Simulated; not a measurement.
W2C (CdI2 type, space group P-3m1)

```xyz
3
Lattice="3.0347 0.0000 0.0000 -1.5174 2.6282 0.0000 0.0000 0.0000 4.6563" Properties=species:S:1:pos:R:3 pbc="T T T"
C      0.0000     0.0000     0.0000
W      0.0000     1.7521     1.1881
W      1.5174     0.8761     3.4682
```

The volume is varied about the relaxed value V₀ at fixed cell shape. The atoms relax within the cell's symmetry.

Level of theory: PBE-D3(BJ) (plane waves to 420 eV, PAW, scalar-relativistic). k mesh 18×18×10 (Γ-centred), Fermi-Dirac smearing 0.05 eV. Compression counts positive. Spin-orbit coupling is left out, though W is heavy. W2C is run without spin polarisation. W2C was placed on the CdI2 prototype, with C on the Cd site and W on the I site, one of several carbon orderings discussed for this carbide. W2C was relaxed with its symmetry unable to fall.

At one point of the scan the stress tensor (GPa) is:

```
   10.3      0.0      0.0
    0.0     10.3      0.0
    0.0      0.0     11.9
```

Question: Which point is it?
A. V/V₀ = 0.970
B. V/V₀ = 0.950
C. V/V₀ = 0.990
D. V/V₀ = 0.980

Answer: A, V/V₀ = 0.970

(Under strain, the slope of the energy per volume gives the stress and its curvature an elastic modulus.)
